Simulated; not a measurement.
An unnamed-code run. Input:

Unnamed-code input:
```yaml
crystal:
  lattice:
    - [0.0, 2.83, 2.83]
    - [2.83, 0.0, 2.83]
    - [2.83, 2.83, 0.0]
  atoms:
    - { symbol: Ge, position: [0.5, 0.5, 0.5] }
    - { symbol: Ge, position: [0.75, 0.75, 0.75] }
kpoints:
  mp_grid: { grid: [7, 7, 7] }
basis: { xc_grid: 2 }
hamiltonian:
  xc: pbe
  pseudopotentials: { paw: { folder: ./paw }, kind: paw }
scf:
  occupations: { method: gaussian, width: 0.05 }
relax:
  f_tol: 0.02
  max_steps: 150
  cell: {}
output: { eigenvalues: true }
```

Output (shortened):

```
Relaxation: its limit of steps is 150 (relax.max_steps)
Pseudopotentials: kind: paw
Pseudopotential: Ge, paw, valence charge 14
Functional definition: PBE
Crystal: 2 atoms, lattice volume = 45.330 Å³
Basis set: ecut = 420 eV, 893 PW (Γ), exchange–correlation on 54×54×54 points (8 copies of the dense FFT grid, shifted against one another)
Bands: 18, of which v1, the nominal top of the filled ones, is band 14 counted from 1 (13 counted from 0)
Symmetry: 48 space group operations
Space group: Fd-3m (ITA 227), of the structure as read, at distance tolerance 3.6e-5 Å
k-points: 20 of 343
Initial density: superposition of atomic densities (chi_scale 0.1, normalization cell)
Initial wavefunctions: pseudopotential atomic-orbital guess
Eigensolver: davidson
Functional: x = pbe(κ = 0.804, μ = 0.2195149727645171), c = pbe(β = 0.06672455060314922)
all-band conjugate gradients solve this SCF's bands
SCF 1 converged in 7 iterations: F = -8589.933092 eV  dr2 = 5.97e-9
relax step   1: F+E_penalty+E_count = -8589.93309241 eV  Δ(F+E_penalty+E_count) = +0.000e0 eV  max|allowed force component| = 2.313e-18 eV/Å  Δτ_max = 0.0000 Å  P = +3.558 GPa  Ω = 45.330 Å³  (7 SCF iters, dr2 threshold 1.00e-7 eV, accepted)
density extrapolation: transplant  |δρ|_rms = 3.524e-2 e/Å³  SAD shift = 6.986e-2 e/Å³
Crystal: 2 atoms, lattice volume = 47.271 Å³
Basis set: ecut = 420 eV, 941 PW (Γ), exchange–correlation on 54×54×54 points (8 copies of the dense FFT grid, shifted against one another)
Initial density: handed on by an earlier stage of this run
Initial wavefunctions: those handed on with the density
SCF 2 converged in 5 iterations: F = -8589.958198 eV  dr2 = 2.00e-8
relax step   2: F+E_penalty+E_count = -8589.95819750 eV  Δ(F+E_penalty+E_count) = -2.511e-2 eV  max|allowed force component| = 4.799e-17 eV/Å  Δτ_max = 0.0000 Å  P = +0.702 GPa  Ω = 47.271 Å³  energy of the carried Pulay correction = -3.413e-4 eV  (5 SCF …
density extrapolation: transplant  |δρ|_rms = 3.351e-2 e/Å³  SAD shift = 1.738e-2 e/Å³
Crystal: 2 atoms, lattice volume = 47.774 Å³
SCF 3 converged in 4 iterations: F = -8589.959298 eV  dr2 = 7.55e-8
relax step   3: F+E_penalty+E_count = -8589.95929835 eV  Δ(F+E_penalty+E_count) = -1.101e-3 eV  max|allowed force component| = 4.626e-17 eV/Å  Δτ_max = 0.0000 Å  P = +0.063 GPa  Ω = 47.774 Å³  energy of the carried Pulay correction = -4.273e-4 eV  (4 SCF …
density extrapolation: transplant  |δρ|_rms = 3.306e-2 e/Å³  SAD shift = 1.761e-3 e/Å³
Crystal: 2 atoms, lattice volume = 47.825 Å³
SCF 4 converged in 4 iterations: F = -8589.959300 eV  dr2 = 2.34e-9
relax step   4: F+E_penalty+E_count = -8589.95930001 eV  Δ(F+E_penalty+E_count) = -1.658e-6 eV  max|allowed force component| = 3.643e-17 eV/Å  Δτ_max = 0.0000 Å  P = +0.001 GPa  Ω = 47.825 Å³  energy of the carried Pulay correction = -4.361e-4 eV  (4 SCF …
Crystal: 2 atoms, lattice volume = 47.825 Å³
Basis set: ecut = 420 eV, 941 PW (Γ), exchange–correlation on 60×60×60 points (8 copies of the dense FFT grid, shifted against one another)
Initial wavefunctions: pseudopotential atomic-orbital guess (no wavefunctions were taken with the density)
SCF 5 converged in 7 iterations: F = -8589.959797 eV  dr2 = 4.29e-12
relax step   5: F+E_penalty+E_count = -8589.95979653 eV  Δ(F+E_penalty+E_count) = -4.965e-4 eV  max|allowed force component| = 3.643e-17 eV/Å  Δτ_max = 0.0000 Å  P = +0.008 GPa  Ω = 47.825 Å³  stress off target by 8.42e-3 GPa  SCF on the basis re-selected at …
SCF converged after 7 iterations
Free energy (F): -8589.959797 eV
Harris-Foulkes:  -8589.959797 eV  (|F-HF|=9.09e-12)
Internal energy: -8589.959379 eV  (E = F + TS)
E sigma→0 (E₀):  -8589.959588 eV
Entropy (-TS):   -0.000417 eV (-0.209 meV/atom)
Fermi energy:    7.847761 eV
--- Per-component energies (eV) ---
  E_band       = -316.535015
  E_kinetic    = 184.434325
  E_local      = -4579.181276  (includes V_loc(G=0)·N_el)
  E_nonlocal   = 434.746672
  E_hartree    = 2177.432530
  E_xc         = -142.721554
  E_vxc        = -129.401830  (∫ρ·V_xc dr)
  E_paw        = -4026.108216  (= ΣΔE_a)
  E_vpaw       = -581.998094  (= ΣTr[D̂ρ^β])
  E_aug_tail   = 0.000047  (compensation charges beyond the density's cutoff)
  E_ewald      = -2638.561908
  E_smearing   = -0.000417  (= −TS)
  E_closure    = 0.000000  (closes the sum)
  Σ components = -8589.959797   (vs F -8589.959797, Δ=0.00e0)
--- Forces (eV/Å), atoms counted from 1 ---
  atom   1  Ge     0.00000000     0.00000000     0.00000000
  atom   2  Ge     0.00000000     0.00000000     0.00000000
  max |Σ_I F_I| component: 2.78e-17 eV/Å
--- Stress (GPa, compression-positive) ---
        0.008422       0.000000       0.000000
        0.000000       0.008422       0.000000
        0.000000       0.000000       0.008422
  P = ⅓ Tr σ = 0.0084 GPa (0.084 kbar)
  The stress holds the Pulay correction. Without it, at fixed plane waves, as pw.x and ABINIT print it: P = -0.0181 GPa
  The stress includes an estimate of the error left by incomplete SCF convergence (largest component 0.0000 GPa).
--- Band table (eV; the first three rows and the last of 20) ---
  k-point 0: bands = ["-16.8961", "-16.8961", "-16.8961", "-16.8650", "-16.8650", "-16.6811", "-16.6811", "-16.6811", "-16.6729", "-16.6729", "-4.5222", "7.3847", "7.8449", "7.8449", "7.8449", "10.3672", "10.3672", "10.3672"]
  k-point 1: bands = ["-16.9045", "-16.9045", "-16.8932", "-16.8530", "-16.8530", "-16.6949", "-16.6949", "-16.6844", "-16.6611", "-16.6611", "-4.2871", "5.0723", "7.4595", "7.4595", "8.6345", "10.8866", "10.8866", "11.4182"]
  k-point 2: bands = ["-16.9136", "-16.9136", "-16.8866", "-16.8370", "-16.8370", "-16.7080", "-16.7080", "-16.6919", "-16.6514", "-16.6514", "-3.6177", "2.6077", "6.8911", "6.8911", "8.2198", "11.4952", "11.4952", "13.7931"]
  k-point 19: bands = ["-16.9401", "-16.9324", "-16.8345", "-16.7939", "-16.7837", "-16.7633", "-16.7609", "-16.7283", "-16.6295", "-16.6223", "-1.2883", "-0.2460", "3.8424", "4.8379", "10.4140", "12.5326", "13.1554", "13.2199"]
  band table: 18 of 18 bands, residual norms ≤ 1.0e-3 eV
--- Relaxed structure (4 steps of the walk, 4 accepted, 1 SCFs on fresh bases) ---
  F+E_penalty+E_count = -8589.95979653 eV   max|allowed force component| = 3.643e-17 eV/Å   (the final SCF, on the basis selected at the relaxed cell)
to start a new deck from the relaxed geometry:
  cell:  # Å, volume = 47.8249 Å³
    - [0.0, 2.8809868829375787, 2.8809868829375787]
    - [2.880986882937579, 0.0, 2.8809868829375787]
    - [2.880986882937579, 2.8809868829375787, 0.0]
  atoms:
    - { symbol: Ge, position: [0.5000000000000002, 0.5, 0.4999999999999999] }
    - { symbol: Ge, position: [0.7500000000000002, 0.75, 0.7499999999999999] }
```

Cost: about 7 core-seconds (a rough figure) on shared cores.

The cell was relaxed with PBE under the symmetry of its start. Spin–orbit coupling is left out wherever it is not named.

Potentials: the earlier of the program's two PAW sets.

The unnamed code is a plane-wave DFT program.
